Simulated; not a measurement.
MnSO4 in space group Cmcm (No. 63; Mn on 4a, S on 4c, O on 8g, O on 8f) at seven volumes, plane-wave PAW r²SCAN, shape and atoms relaxed at each. One row is withheld.

```json
[
 {"V (Å³/atom)": "10.977", "P (GPa)": "7.49", "gap on the k-mesh (eV)": "2.37"},
 {"V (Å³/atom)": "11.339", "P (GPa)": "4.57", "gap on the k-mesh (eV)": "2.48"},
 {"V (Å³/atom)": "11.700", "P (GPa)": "2.10", "gap on the k-mesh (eV)": "2.59"},
 {"V (Å³/atom)": "12.062", "P (GPa)": "0.00", "gap on the k-mesh (eV)": "2.69"},
 {"V (Å³/atom)": "12.424", "P (GPa)": "-1.77", "gap on the k-mesh (eV)": "2.78"},
 {"V (Å³/atom)": "12.786", "P (GPa)": "?", "gap on the k-mesh (eV)": "?"},
 {"V (Å³/atom)": "13.148", "P (GPa)": "-4.46", "gap on the k-mesh (eV)": "2.93"}
]
```

Q: Fit the shown pressures and predict the withheld one.

A: P = (3/2)B₀(x^(7/2) − x^(5/2))[1 + (3/4)(B′ − 4)(x − 1)] with x = (V₀/V)^(2/3). Least squares on the six rows gives V₀ = 12.063 Å³/atom, B₀ = 63.6 GPa, B′ = 4.73. At V = 12.786, x = 0.9619 and P = -3.23 GPa. The run itself gave -3.25 GPa.

Q: Do the same for the gap.

A: A parabola in y = ln(V/V₀) gives E_g = 2.69 + (3.1)y + (-3)y² eV; at y = 0.0582 that is 2.86 eV. The run gave 2.86 eV.

The first step of the workflow began from a Materials Project structure, measured or hypothetical; the Crystallography Open Database files this formula in space group No. 63, but the cells were not matched. Its standing as an ambient phase is unchecked. The cell was relaxed with r²SCAN under the symmetry of its start; whether a distortion lowers the energy is not shown. Magnetic state: ferromagnetic at all volumes, which is not the ground state: an antiferromagnetic arrangement of the two Mn in the cell came out slightly lower in energy. The pressures and gaps are those of the ferromagnetic order. The program gave a warning on the electronic state, which may not be the lowest. No Hubbard U is applied.

Potentials: the later of the program's two PAW sets.
